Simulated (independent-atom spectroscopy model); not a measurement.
## X-ray fluorescence of Cs₂LiSbBr₆

Material: Cs₂LiSbBr₆, density 4.068 g/cm³ (from a DFT-relaxed cell). Calculated with the Sherman equation for a thick sample under monochromatic light: primary fluorescence only, ideal detector. Only a fixed set of main lines is modelled (Kα, Kβ; from Sc Lℓ, Lη, Lα, Lβ1-4,6,15, Lγ1-3; from Gd Mα and Mβ, which are rough), and Siegbahn partners within 80 eV are merged at their weighted mean. Lines under 1 keV or 0.3 % are left out.

Conditions: 8.048 keV photons, incidence 60°, take-off 40° from the surface.

```
energy (keV)  assignment  relative intensity  depth (μm)
       1.481    Br Lα1,2                 3.3        0.62
       1.526      Br Lβ1                 1.7        0.66
       3.188       Sb Lℓ                0.77         1.6
       3.437       Sb Lη                0.37         1.9
       3.604    Sb Lα1,2                26.9         2.1
       3.795       Cs Lℓ                 3.4         2.3
       3.844      Sb Lβ1                16.2         2.3
       3.915    Sb Lβ3,4                 6.5         2.4
       4.101   Sb Lβ2,15                 4.4         2.7
       4.142       Cs Lη                 1.4         2.4
       4.285    Cs Lα1,2               100.0         2.6
       4.349      Sb Lγ1                 2.3         2.6
       4.600    Sb Lγ2,3                 1.5         2.8
       4.620      Cs Lβ1                59.3         2.8
       4.690    Cs Lβ3,4                20.9         2.9
       4.781      Cs Lβ6                0.95         2.9
       4.935   Cs Lβ2,15                18.2         3.1
       5.281      Cs Lγ1                 9.1         2.8
       5.549    Cs Lγ2,3                 4.5         2.7
```

The depth is the 1/e sampling depth of each line in this geometry.

No peak is listed for Li: its lines are not excited, lie outside the range or fall under the cut.
